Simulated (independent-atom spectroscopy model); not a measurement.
Calculated by the mixture rule from the Elam, Ravel and Sieber tables (narrow beam). Densities come from database cells, mostly DFT-relaxed, and some compounds are hypothetical. Photon energy 80 keV.

Task: Which material comes closest to a target of 0.60 for narrow-beam half-value layer (mm)?
A. YCu₃S₃ (5.113 g/cm³)
B. Er₃Si₄Cu₄ (8.072 g/cm³)
C. HfSc₃Si₈ (4.462 g/cm³)
D. HoBiRh (11.996 g/cm³)
E. Y₅Ga₃ (5.111 g/cm³)
F. Ta₄Co₂PdSe₁₂ (7.136 g/cm³)

Result: C. The values are HoBiRh 0.153; Er₃Si₄Cu₄ 0.215; Ta₄Co₂PdSe₁₂ 0.268; HfSc₃Si₈ 0.592; Y₅Ga₃ 0.986; YCu₃S₃ 1.63.
